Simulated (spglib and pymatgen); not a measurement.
An unreduced description of a crystal follows.

```cif
data_Cu2I2
_chemical_formula_sum 'Cu2 I2'
_space_group_name_H-M_alt 'P 1'
_space_group_IT_number 1
_cell_length_a 6.98836
_cell_length_b 8.17595
_cell_length_c 10.14220
_cell_angle_alpha 23.834
_cell_angle_beta 133.554
_cell_angle_gamma 148.732
loop_
_space_group_symop_operation_xyz
  'x, y, z'
loop_
_atom_site_label
_atom_site_type_symbol
_atom_site_fract_x
_atom_site_fract_y
_atom_site_fract_z
_atom_site_occupancy
Cu1 Cu 0.78077 0.87769 0.59495 1
Cu2 Cu 0.61410 0.87769 0.92829 1
I1 I 0.98446 0.87769 0.92829 1
I2 I 0.15113 0.87769 0.59495 1
```

### Question
What is the symmetry of this crystal? Give space group, standard cell and sites.

### Answer
Hexagonal, point group 6mm, Pearson symbol hP4, wurtzite structure; the primitive cell holds 4 atoms. Sites, in one of the equivalent choices of origin:

Space group P6₃mc (No. 186); a = b = 4.2437 Å, c = 6.9884 Å, α = β = 90.00°, γ = 120.00°

```json
[
 {"atom": "Cu", "site": "2b", "symmetry": "3m.", "x": "0.3333", "y": "0.6667", "z": "0.3727"},
 {"atom": "I", "site": "2b", "symmetry": "3m.", "x": "0.3333", "y": "0.6667", "z": "0.0023"}
]
```

Coordinates from mp-569346 of the Materials Project (computed, not measured). Worked out with spglib and pymatgen to 0.01 Å.
